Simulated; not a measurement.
Crystals of one structure type (rock salt) and one family of elements, relaxed and computed with plane-wave PAW r²SCAN.

```
crystal  V (Å³/atom)  B₀ by P(V) fit (GPa)
-------  -----------  --------------------
BP             10.06                   162
BAs            12.19                   135
GaP            16.76                     ?
BiB            18.16                  85.8
GaAs           18.92                  82.1
InAs           22.92                  71.3
GaSb           23.62                  63.2
```

Task: Fit a straight line to ln B₀ against ln V and predict the withheld value.

Result: Least squares on the 6 shown rows: ln B₀ = -1.07 × ln V + (7.566), with a scatter of 3 %. For GaP this gives 94.6. The run itself gave 98.9, a little more than the typical scatter above the line, but relatively no farther off than InAs, one of the fitted rows. So this miss doesn't single out GaP.

Constructed cells (a structure type filled with these elements, in neither database checked): BP, rock salt; BAs, rock salt; GaP, rock salt; BiB, rock salt; GaAs, rock salt. Typed or built starts, not in the databases checked: GaSb, rock salt. Not the usual ambient phase: BP, rock salt; BAs, rock salt; GaP, rock salt; GaAs, rock salt; InAs, rock salt; GaSb, rock salt. All cells were relaxed under the symmetry of their starts (and spin orders); stability against distortions was not tested throughout. Scalar-relativistic: spin–orbit coupling is off unless named, which matters more the heavier the elements.

Potentials: the later of the program's two PAW sets.
